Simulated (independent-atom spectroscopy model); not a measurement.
**Ba₂HoCu₃O₇: electron backscattering and penetration**

Material: Ba₂HoCu₃O₇, density 6.952 g/cm³ (from a DFT-relaxed cell). Monte Carlo simulation with 6000 electron tracks, free-atom Dirac elastic cross sections and the Joy-Luo stopping power; no straggling, secondaries or channelling.

Beam tilt 0° from the normal.

```tsv
beam (keV)	backscatter coefficient	mean exit energy / beam energy	depth holding 99 % of tracks (nm)	median deposition depth (nm)	radius holding 90 % of exits (nm)
2	0.32	0.71	41	12	18
25	0.36	0.72	1900	580	1100
30	0.35	0.72	2600	800	1400
```

Run: 2.0 s of CPU time on 1 thread of Intel(R) Xeon(R) Processor @ 2.60GHz (shared host), peak memory 0.87 GiB.
